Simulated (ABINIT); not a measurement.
ABINIT input for Al, PBE with JTH PAW datasets:

```
pp_dirpath "./pseudo"
pseudos "Al.GGA_PBE-JTH.xml"

acell 3*1.0 angstrom
rprim
    2.827079957335     0.000000000000     0.000000000000
   -1.413539978667     2.448323061582     0.000000000000
    0.000000000000     0.000000000000     9.185990000000
ntypat 1
znucl 13
natom 4
typat 1 1 1 1
xred
    0.000000000000     0.000000000000     0.000000000000
    0.000000000000     0.000000000000     0.500000000000
    0.333333333333     0.666666666667     0.250000000000
    0.666666666667     0.333333333333     0.750000000000
tolsym 1e-5
chksymtnons 0
chkprim 0

ecut 20
pawecutdg 40
pawovlp 20
ngkpt 16 16 5
nshiftk 1
shiftk 0 0 0
nband 9
occopt 3
tsmear 0.003
tolvrs 1e-10
nstep 90

nucefg 2
quadmom 0.1466
nucfc 1
prtwf 0
prtden 0
prteig 0
prtebands 0
prtgsr 0
```

The cell comes from the Materials Project (a computed structure). It is Al in P6₃/mmc; whether this form has been observed was not checked. Stability against distortions was not tested.

Each row changes or adds one setting. The quadmom values are sizes without sign and don't touch the SCF cycle. The limit is 90 steps. Cost ratios are rough, from a shared machine.  The run is metallic or nearly gapless at this level (smeared occupations).

```json
[
 {"setting typed": "as in the input", "SCF steps": "8", "k-points": "90", "converged": "yes", "rough cost ratio": "about 1"},
 {"setting typed": "diemac = 40", "SCF steps": "8", "k-points": "90", "converged": "yes", "rough cost ratio": "about 1"},
 {"setting typed": "diemix = 1.0", "SCF steps": "8", "k-points": "90", "converged": "yes", "rough cost ratio": "about 1"},
 {"setting typed": "nline = 1", "SCF steps": "62", "k-points": "90", "converged": "yes", "rough cost ratio": "3"},
 {"setting typed": "nline = 2", "SCF steps": "32", "k-points": "90", "converged": "yes", "rough cost ratio": "3"},
 {"setting typed": "nline = 8", "SCF steps": "7", "k-points": "90", "converged": "yes", "rough cost ratio": "about 1"},
 {"setting typed": "npulayit = 12", "SCF steps": "8", "k-points": "90", "converged": "yes", "rough cost ratio": "about 1"},
 {"setting typed": "npulayit = 2", "SCF steps": "9", "k-points": "90", "converged": "yes", "rough cost ratio": "about 1"},
 {"setting typed": "wfoptalg = 114", "SCF steps": "7", "k-points": "90", "converged": "yes", "rough cost ratio": "about 1"},
 {"setting typed": "wfoptalg = 14", "SCF steps": "7", "k-points": "90", "converged": "yes", "rough cost ratio": "about 1"}
]
```

Fewest SCF steps among converged rows: 7 (nline = 8, wfoptalg = 114, wfoptalg = 14); most steps: 62 (nline = 1). Steps of different solvers differ in work.
